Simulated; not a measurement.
Ti:
```
CELL_PARAMETERS angstrom
      4.58034     0.00000     0.00000
     -2.29017     3.96669     0.00000
      0.00000     0.00000     2.83089
ATOMIC_POSITIONS crystal
  Ti 0.00000 0.00000 0.00000
  Ti 0.33333 0.66667 0.50000
  Ti 0.66667 0.33333 0.50000
```

Relaxed with PBE. Special points in fractions of this cell's reciprocal vectors: Γ (0.000, 0.000, 0.000); M (0.500, 0.000, 0.000); K (0.333, 0.333, 0.000); A (0.000, 0.000, 0.500); L (0.500, 0.000, 0.500); H (0.333, 0.333, 0.500).

Q: List the band energies nearest the Fermi level at these points for plane-wave PAW PBE.

A: In eV from the Fermi level; about four levels below and three above (degenerate sets whole), none deeper than 8.9 eV; points with the same levels are listed once.

```tsv
k	below	above
Γ	-0.71 -0.71 -0.62 -0.62 -0.02	0.68 1.29 1.29
M	-2.61 -0.40 -0.39 -0.35	0.06 0.53 1.05
K	-3.13 -3.13 -0.28 -0.28 -0.09	0.11 0.38 0.38
A	-2.07 -2.07 -1.73 -1.61 -1.61	1.06 1.06 1.25 1.25
L	-1.68 -1.16 -0.68 -0.63	0.37 0.82 0.93
H	-1.42 -1.42 -1.10 -1.10 -0.94	0.66 0.66 0.79 0.79
```

Space group P6/mmm. This is a known high-pressure phase of the composition, computed here at zero pressure and temperature. Symmetry was held in the PBE relaxation; its stability against distortions is not shown here. No spin polarisation was allowed.

Potentials: the earlier of the program's two PAW sets.
